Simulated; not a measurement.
Input file for the program:

Input:
```yaml
crystal:
  lattice:
    - [3.1049462205, 0.0, 0.0]
    - [-1.5524731103, 2.6889623043, 0.0]
    - [0.0, 0.0, 36.0]
  periodic: [true, true, false]
  atoms:
    - { symbol: O, position: [0.0, 0.0, 0.4307722326] }
    - { symbol: Ti, position: [0.3333333333, 0.6666666667, 0.4549703191] }
    - { symbol: C, position: [0.6666666667, 0.3333333333, 0.4917710684] }
    - { symbol: Ti, position: [0.0, 0.0, 0.5248857721] }
    - { symbol: S, position: [0.3333333333, 0.6666666667, 0.5692277674] }
kpoints:
  mp_grid: { grid: [24, 24, 1] }
basis: { xc_grid: 2 }
hamiltonian:
  xc: pbe
  pseudopotentials: { kind: paw }
scf:
  occupations: { method: gaussian, width: 0.05 }
relax:
  f_tol: 0.002
  max_steps: 80
  cell: { stress_2d_tol: 0.01 }
output:
  eigenvalues: true
```

Output (shortened):

```
Pseudopotential: O, paw, valence charge 6
Pseudopotential: Ti, paw, valence charge 12
Pseudopotential: C, paw, valence charge 4
Pseudopotential: S, paw, valence charge 6
Functional definition: PBE
Crystal: 5 atoms, lattice volume = 300.567 Å³
Basis set: ecut = 420 eV, 5821 PW (Γ), exchange–correlation on 48×48×486 points (8 copies of the dense FFT grid, shifted against one another)
Bands: 25, of which v1, the nominal top of the filled ones, is band 20 counted from 1 (19 counted from 0)
Symmetry: 6 space group operations
Space group: P3m1 (ITA 156), of the structure as read, at distance tolerance 6.7e-5 Å
k-points: 61 of 576 (time reversal used)
SCF iter   1: F=—  HF=-6724.918847 eV  |F-HF|=—  |Δ(HF+E_count)|=         —  Δρ=3.35e-3  dr2=8.38e-2  ethr=1.77e-3  ⟨swp⟩=10.5  Hψ=10481  notcnv=0
preconditioner: auto → LDOS
SCF iter   2: F=—  HF=-6724.930734 eV  |F-HF|=—  |Δ(HF+E_count)|=   1.19e-2  Δρ=4.04e-3  dr2=1.79e-1  ethr=2.09e-4  ⟨swp⟩=4.1  Hψ=4048  notcnv=0  defer=50
SCF iter   3: F=—  HF=-6724.909598 eV  |F-HF|=—  |Δ(HF+E_count)|=   2.11e-2  Δρ=5.53e-4  dr2=1.02e-3  ethr=2.09e-4  ⟨swp⟩=2.7  Hψ=2357  notcnv=0  defer=50
SCF iter   4: F=—  HF=-6724.910997 eV  |F-HF|=—  |Δ(HF+E_count)|=   1.40e-3  Δρ=5.12e-4  dr2=1.28e-3  ethr=2.56e-6  ⟨swp⟩=3.2  Hψ=3460  notcnv=0  defer=50
SCF iter   5: F=—  HF=-6724.910750 eV  |F-HF|=—  |Δ(HF+E_count)|=   2.47e-4  Δρ=1.55e-4  dr2=8.23e-5  ethr=2.56e-6  ⟨swp⟩=2.9  Hψ=2719  notcnv=0  defer=50
SCF iter   6: F=—  HF=-6724.910825 eV  |F-HF|=—  |Δ(HF+E_count)|=   7.48e-5  Δρ=7.50e-5  dr2=2.35e-5  ethr=2.06e-7  ⟨swp⟩=2.8  Hψ=2918  notcnv=0  defer=50
SCF iter   7: F=—  HF=-6724.910827 eV  |F-HF|=—  |Δ(HF+E_count)|=   1.62e-6  Δρ=2.49e-5  dr2=2.37e-6  ethr=5.88e-8  ⟨swp⟩=3.0  Hψ=2718  notcnv=0  defer=50
SCF iter   8: F=-6724.910827 eV  HF=-6724.910827 eV  |F-HF|=1.63e-7  |Δ(HF+E_count)|=   1.48e-7  Δρ=4.73e-6  dr2=6.66e-8  ethr=2.50e-10  ⟨swp⟩=12.8  Hψ=10781  notcnv=0
SCF 1 converged in 8 iterations: F = -6724.910827 eV  dr2 = 6.66e-8
relax step   1: F+E_penalty+E_count = -6724.91082674 eV  Δ(F+E_penalty+E_count) = +0.000e0 eV  max|allowed force component| = 1.730e-2 eV/Å  Δτ_max = 0.0000 Å  P = +0.065 N/m  Ω = 300.567 Å³  fix = [c, alpha, beta]  reactions: c +0.000 N/m  (8 SCF iters, dr2 …
Crystal: 5 atoms, lattice volume = 300.952 Å³
iter 1 solved again at ethr=6.56e-7 eV; its pass at ethr=3.10e-3 eV (dr2=2.62e-4 eV) is discarded
SCF iter   1: F=—  HF=-6724.910675 eV  |F-HF|=—  |Δ(HF+E_count)|=         —  Δρ=1.88e-4  dr2=2.60e-4  ethr=6.56e-7  ⟨swp⟩=3.8  Hψ=13166  notcnv=0
preconditioner: auto → LDOS
SCF iter   2: F=—  HF=-6724.910648 eV  |F-HF|=—  |Δ(HF+E_count)|=   2.64e-5  Δρ=1.13e-4  dr2=5.25e-5  ethr=6.50e-7  ⟨swp⟩=2.1  Hψ=2184  notcnv=0
SCF iter   3: F=—  HF=-6724.910578 eV  |F-HF|=—  |Δ(HF+E_count)|=   7.02e-5  Δρ=5.61e-5  dr2=1.42e-5  ethr=1.31e-7  ⟨swp⟩=3.1  Hψ=2628  notcnv=0
SCF iter   4: F=—  HF=-6724.910711 eV  |F-HF|=—  |Δ(HF+E_count)|=   1.33e-4  Δρ=8.53e-6  dr2=2.33e-7  ethr=3.55e-8  ⟨swp⟩=2.6  Hψ=2301  notcnv=0
SCF iter   5: F=-6724.910712 eV  HF=-6724.910712 eV  |F-HF|=1.80e-7  |Δ(HF+E_count)|=   4.30e-7  Δρ=2.49e-6  dr2=1.56e-8  ethr=4.67e-11  ⟨swp⟩=8.3  Hψ=10822  notcnv=0
SCF 2 converged in 5 iterations: F = -6724.910712 eV  dr2 = 1.56e-8
relax step   2: F+E_penalty+E_count = -6724.91071207 eV  Δ(F+E_penalty+E_count) = +1.147e-4 eV  max|allowed force component| = 1.873e-2 eV/Å  Δτ_max = 0.0041 Å  P = -0.032 N/m  Ω = 300.952 Å³  energy of the carried Pulay correction = -1.395e-4 eV  fix = [c, …
Crystal: 5 atoms, lattice volume = 300.834 Å³
iter 1 solved again at ethr=9.51e-8 eV; its pass at ethr=3.10e-3 eV (dr2=3.80e-5 eV) is discarded
SCF iter   1: F=—  HF=-6724.910723 eV  |F-HF|=—  |Δ(HF+E_count)|=         —  Δρ=9.82e-5  dr2=3.68e-5  ethr=9.51e-8  ⟨swp⟩=3.2  Hψ=12662  notcnv=0
preconditioner: auto → LDOS
SCF iter   2: F=—  HF=-6724.910647 eV  |F-HF|=—  |Δ(HF+E_count)|=   7.60e-5  Δρ=5.90e-5  dr2=2.97e-5  ethr=9.19e-8  ⟨swp⟩=2.4  Hψ=2624  notcnv=0
SCF iter   3: F=—  HF=-6724.910646 eV  |F-HF|=—  |Δ(HF+E_count)|=   8.96e-7  Δρ=1.55e-5  dr2=3.38e-6  ethr=7.44e-8  ⟨swp⟩=2.8  Hψ=2438  notcnv=0
SCF iter   4: F=—  HF=-6724.910786 eV  |F-HF|=—  |Δ(HF+E_count)|=   1.40e-4  Δρ=4.75e-6  dr2=1.29e-7  ethr=8.45e-9  ⟨swp⟩=3.0  Hψ=2621  notcnv=0
SCF iter   5: F=-6724.910786 eV  HF=-6724.910786 eV  |F-HF|=4.85e-8  |Δ(HF+E_count)|=   5.34e-8  Δρ=1.51e-6  dr2=4.93e-9  ethr=5.48e-11  ⟨swp⟩=9.5  Hψ=9085  notcnv=0
SCF 3 converged in 5 iterations: F = -6724.910786 eV  dr2 = 4.93e-9
relax step   3: F+E_penalty+E_count = -6724.91078601 eV  Δ(F+E_penalty+E_count) = -7.394e-5 eV  max|allowed force component| = 2.823e-3 eV/Å  Δτ_max = 0.0018 Å  P = -0.008 N/m  Ω = 300.834 Å³  energy of the carried Pulay correction = -9.660e-5 eV  fix = [c, …
Crystal: 5 atoms, lattice volume = 300.829 Å³
iter 1 solved again at ethr=4.07e-10 eV; its pass at ethr=3.10e-3 eV (dr2=1.63e-7 eV) is discarded
SCF iter   1: F=—  HF=-6724.910860 eV  |F-HF|=—  |Δ(HF+E_count)|=         —  Δρ=4.33e-6  dr2=1.42e-7  ethr=4.07e-10  ⟨swp⟩=3.8  Hψ=13578  notcnv=0
preconditioner: auto → LDOS
SCF iter   2: F=—  HF=-6724.910788 eV  |F-HF|=—  |Δ(HF+E_count)|=   7.17e-5  Δρ=4.10e-6  dr2=7.90e-8  ethr=3.55e-10  ⟨swp⟩=2.2  Hψ=2662  notcnv=0
SCF iter   3: F=—  HF=-6724.910788 eV  |F-HF|=—  |Δ(HF+E_count)|=   1.21e-8  Δρ=1.07e-6  dr2=5.85e-9  ethr=1.98e-10  ⟨swp⟩=3.1  Hψ=3003  notcnv=0
SCF iter   4: F=-6724.910788 eV  HF=-6724.910788 eV  |F-HF|=2.26e-10  |Δ(HF+E_count)|=   4.30e-9  Δρ=3.42e-7  dr2=3.93e-10  ethr=1.25e-12  ⟨swp⟩=6.4  Hψ=9638  notcnv=0
SCF 4 converged in 4 iterations: F = -6724.910788 eV  dr2 = 3.93e-10
relax step   4: F+E_penalty+E_count = -6724.91078815 eV  Δ(F+E_penalty+E_count) = -2.140e-6 eV  max|allowed force component| = 9.688e-4 eV/Å  Δτ_max = 0.0001 Å  P = -0.003 N/m  Ω = 300.829 Å³  energy of the carried Pulay correction = -9.471e-5 eV  fix = [c, …
Crystal: 5 atoms, lattice volume = 300.829 Å³
iter 1 solved again at ethr=9.83e-8 eV; its pass at ethr=3.10e-3 eV (dr2=3.93e-5 eV) is discarded
SCF iter   1: F=—  HF=-6724.910669 eV  |F-HF|=—  |Δ(HF+E_count)|=         —  Δρ=1.14e-5  dr2=1.27e-8  ethr=9.83e-8  ⟨swp⟩=6.6  Hψ=17815  notcnv=0
preconditioner: auto → LDOS
SCF iter   2: F=—  HF=-6724.910886 eV  |F-HF|=—  |Δ(HF+E_count)|=   2.17e-4  Δρ=1.69e-6  dr2=2.40e-8  ethr=3.17e-11  ⟨swp⟩=5.4  Hψ=5372  notcnv=0
SCF iter   3: F=—  HF=-6724.910886 eV  |F-HF|=—  |Δ(HF+E_count)|=   2.72e-9  Δρ=1.06e-6  dr2=1.30e-8  ethr=3.17e-11  ⟨swp⟩=2.9  Hψ=2410  notcnv=0
SCF iter   4: F=—  HF=-6724.910885 eV  |F-HF|=—  |Δ(HF+E_count)|=   2.75e-7  Δρ=4.24e-7  dr2=1.71e-9  ethr=3.17e-11  ⟨swp⟩=2.6  Hψ=2054  notcnv=0
SCF iter   5: F=—  HF=-6724.910886 eV  |F-HF|=—  |Δ(HF+E_count)|=   2.40e-7  Δρ=9.33e-8  dr2=6.21e-11  ethr=4.27e-12  ⟨swp⟩=2.9  Hψ=2544  notcnv=0
SCF iter   6: F=—  HF=-6724.910886 eV  |F-HF|=—  |Δ(HF+E_count)|=   3.11e-8  Δρ=2.13e-8  dr2=2.21e-12  ethr=1.55e-13 (applied; sched 1.00e-12)  ⟨swp⟩=3.2  Hψ=3191  notcnv=0
SCF iter   7: F=-6724.910886 eV  HF=-6724.910886 eV  |F-HF|=5.09e-11  |Δ(HF+E_count)|=   5.38e-9  Δρ=7.62e-9  dr2=1.83e-13  ethr=1.00e-12  ⟨swp⟩=10.2  Hψ=9456  notcnv=0
SCF 5 converged in 7 iterations: F = -6724.910886 eV  dr2 = 1.83e-13
relax step   5: F+E_penalty+E_count = -6724.91088559 eV  Δ(F+E_penalty+E_count) = -9.744e-5 eV  max|allowed force component| = 9.461e-4 eV/Å  Δτ_max = 0.0000 Å  P = -0.001 N/m  Ω = 300.829 Å³  fix = [c, alpha, beta]  reactions: c  0.000 N/m  stress off target …
basis re-selected at this cell: Δ(F+E_penalty+E_count) = -9.744e-5 eV, ΔP = +0.002 N/m vs the last step
the relaxation is at rest under the 6 symmetry operations that the run kept from its start: a minimum is not shown …
SCF converged after 7 iterations
Free energy (F): -6724.910886 eV
Harris-Foulkes:  -6724.910886 eV  (|F-HF|=5.09e-11)
Internal energy: -6724.909618 eV  (E = F + TS)
E sigma→0 (E₀):  -6724.910252 eV
Entropy (-TS):   -0.001268 eV (-0.254 meV/atom)
Fermi energy:    -5.678806 eV
--- Per-component energies (eV) ---
  E_band       = -1003.836351
  E_kinetic    = 915.658461
  E_local      = -123321.485382  (includes V_loc(G=0)·N_el)
  E_nonlocal   = 113.165656
  E_hartree    = 61080.481539
  E_xc         = -416.517199
  E_vxc        = -488.568369  (∫ρ·V_xc dr)
  E_paw        = -2949.159181  (= ΣΔE_a)
  E_vpaw       = -383.572522  (= ΣTr[D̂ρ^β])
  E_aug_tail   = 0.002738  (compensation charges beyond the density's cutoff)
  E_ewald      = 57852.943750
  E_smearing   = -0.001268  (= −TS)
  E_closure    =  0.000000  (closes the sum)
  Σ components = -6724.910886   (vs F -6724.910886, Δ=0.00e0)
  [band-id]    e_kinetic+e_local+e_nonlocal+2·e_hartree+e_vxc+e_vpaw+e_augmentation_tail = -1003.836340   (vs E_band -1003.836351, Δ=1.02e-5)
--- Forces (eV/Å), atoms counted from 1 ---
  atom   1  O      0.00000000     0.00000000     0.00094623
  atom   2  Ti     0.00000000     0.00000000    -0.00093534
  atom   3  C      0.00000000     0.00000000    -0.00009586
  atom   4  Ti     0.00000000     0.00000000     0.00046180
  atom   5  S      0.00000000     0.00000000    -0.00037604
  max |Σ_I F_I| component: 7.86e-7 eV/Å
--- 2D stress c σ (N/m, compression-positive) ---
       -0.001236       0.000000       0.000000
        0.000000      -0.001236       0.000000
        0.000000       0.000000       0.000000
  P = ½ c Tr σ = -0.0012 N/m
--- Band table (eV; the first three rows and the last of 61) ---
  k-point 0: bands = ["-63.5766", "-62.5266", "-39.8336", "-39.6669", "-39.6669", "-38.8146", "-38.6555", "-38.6555", "-24.6233", "-19.2411", "-16.6204", "-11.3622", "-10.7533", "-10.7533", "-9.5102", "-7.6428", "-7.6428", "-6.9211", "-5.1678", "-5.1678", …
  k-point 1: bands = ["-63.5759", "-62.5259", "-39.8323", "-39.6736", "-39.6682", "-38.8136", "-38.6611", "-38.6567", "-24.6146", "-19.2161", "-16.6103", "-11.3402", "-10.7763", "-10.7413", "-9.4793", "-7.7564", "-7.6441", "-6.8519", "-5.3977", "-5.3356", …
  k-point 2: bands = ["-63.5737", "-62.5239", "-39.8287", "-39.6931", "-39.6722", "-38.8106", "-38.6776", "-38.6604", "-24.5894", "-19.1419", "-16.5801", "-11.2778", "-10.8301", "-10.7066", "-9.4056", "-7.9925", "-7.6503", "-6.7570", "-5.8578", "-5.5924", …
  k-point 60: bands = ["-63.5274", "-62.4809", "-39.9695", "-39.8898", "-39.7417", "-38.8826", "-38.8734", "-38.7487", "-24.1406", "-17.1087", "-15.3972", "-11.0855", "-10.5666", "-10.4642", "-9.9954", "-9.3295", "-9.3021", "-8.5264", "-8.3038", "-8.0509", …
--- Relaxed structure (4 steps of the walk, 4 accepted, 1 SCFs on fresh bases) ---
  F+E_penalty+E_count = -6724.91088559 eV   max|allowed force component| = 9.461e-4 eV/Å   (the final SCF, on the basis selected at the relaxed cell)
  cell:  # Å, volume = 300.8287 Å³
    - [3.106297422706412, 2.8880086992540546e-11, -3.1805566318633246e-84]
    - [-1.553148711378217, 2.6901324797594417, 6.3611132637308335e-84]
    - [-3.687665763540444e-83, 6.3872244636527875e-83, 36.0]
  atoms:
    - { symbol: O, position: [-8.881784196952813e-17, 1.5516587729107e-17, 0.4308340734419019] }
    - { symbol: Ti, position: [0.3333333333333332, 0.6666666666666665, 0.45497822934908766] }
    - { symbol: C, position: [0.6666666666666665, 0.33333333333333337, 0.4917879051465883] }
    - { symbol: Ti, position: [-8.881784196952775e-17, 1.5550838869057656e-17, 0.5248677881790857] }
    - { symbol: S, position: [0.3333333333333332, 0.6666666666666665, 0.5691591634833357] }
```

Cost: roughly 3 core-minutes on shared cores.

The layer was typed in or built on a layer type; whether it exists free-standing was not checked. The cell was relaxed with PBE under the symmetry of its start; its stability against distortions is not shown here. The run is not spin-polarised.

Potentials: the later of the program's two PAW sets.

The program is a plane-wave DFT code.
